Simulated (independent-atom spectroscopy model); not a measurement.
Simulated survey. Each area is atoms × Dirac-Hartree-Slater cross section × dipole angular factor (unpolarised light) × TPP-2M mean free path, with flat transmission and tabulated elemental binding energies, so there are no chemical shifts. The TPP-2M gap parameter is set to 0, which shortens the paths if the solid is an insulator. Listed are full shells bound by more than 14 eV, with kinetic energy above 150 eV and area above 1 % of the strongest (a doublet is listed only if both partners pass the cuts on binding and kinetic energy, and then whole if its stronger partner passes 1 %); Auger lines and the 2s levels of N, O and F are left out, and shallow levels are bands in real solids. Conditions: photon energy 1486.7 eV, 54.7° between source and analyser; density 3.545 g/cm³.

Task: Every element of the compound shows at least one peak. Which elements are present, and in what ratio?

| binding energy (eV) | relative intensity |
| --- | --- |
| 18.0 | 5.4 |
| 22.6 | 3.9 |
| 28.7 | 1.9 |
| 30.5 | 1.4 |
| 45.6 | 2.0 |
| 63.5 | 3.0 |
| 150.5 | 73.8 |
| 200.0 | 39.6 |
| 202.0 | 20.3 |
| 270.0 | 43.1 |
| 284.1 | 25.3 |
| 322.4 | 11.4 |
| 396.0 | 9.1 |
| 1070.8 | 24.8 |
| 1241.1 | 100.0 |
| 1276.9 | 63.1 |

In this model the signal per atom, relative to the largest, is 0.108 for the peak at 270.0, 1.00 for the peak at 1241.1, 0.248 for the peak at 1070.8.

Result: NaTbCl₄. Assignments: 18.0 Cl 3s, 22.6 Tb 5p3/2, 28.7 Tb 5p1/2, 30.5 Na 2p, 45.6 Tb 5s, 63.5 Na 2s, 150.5 Tb 4d, 200.0 Cl 2p3/2, 202.0 Cl 2p1/2, 270.0 Cl 2s, 284.1 Tb 4p3/2, 322.4 Tb 4p1/2, 396.0 Tb 4s, 1070.8 Na 1s, 1241.1 Tb 3d5/2, 1276.9 Tb 3d3/2. Intensity over signal per atom gives Cl 43.1/0.108 ≈ 400, Tb 100.0/1.00 ≈ 100, Na 24.8/0.248 ≈ 100, in the ratio 4 : 1 : 1.
